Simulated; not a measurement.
**Property card for two-dimensional BaTe**

BaTe:
```yaml
crystal:
  lattice:
    - [5.85885, 0.00000, 0.00000]
    - [-2.92942, 5.07391, 0.00000]
    - [0.00000, 0.00000, 33.00000]
  atoms:
    - { symbol: Ba, position: [0.33333, 0.66667, 0.45024] }
    - { symbol: Te, position: [0.66667, 0.33333, 0.44606] }
    - { symbol: Te, position: [0.33333, 0.66667, 0.55394] }
    - { symbol: Ba, position: [0.66667, 0.33333, 0.54976] }
```
The layer is periodic in x and y and isolated along z.

Method: DFT-PBE with PAW potentials. Lattice and atoms are relaxed at this level; other levels are named.

**Structure**

| Quantity | Result |
|---|---|
| In-plane lattice | a = 5.859 Å |
| Distance between the outermost nuclei | 3.56 Å |

**Electronic structure**

| Property | Value |
|---|---|
| Band gap | 2.77 eV (direct) |
| Valence-band maximum | at K |
| Conduction-band minimum | at K |
| Ionisation potential (Kohn–Sham) | 4.64 eV |
| Electron affinity (Kohn–Sham) | 1.86 eV |
| Electron effective mass, in the valley at K | 0.72 mₑ |
| Hole effective mass, in the valley at K | 2.9 mₑ |
| Electron effective mass with spin–orbit coupling, in the valley at K | 0.72 mₑ |
| Hole effective mass with spin–orbit coupling, in the valley at K | 3.7 mₑ |
| Gap with spin–orbit coupling | 2.64 eV |

Space group P-3m1. The layer was typed in or built on a layer type; whether it exists free-standing was not checked. Symmetry was held in the PBE relaxation; whether a distortion lowers the energy is not shown. Spin–orbit coupling is left out wherever it is not named.

Potentials: the later of the program's two PAW sets.
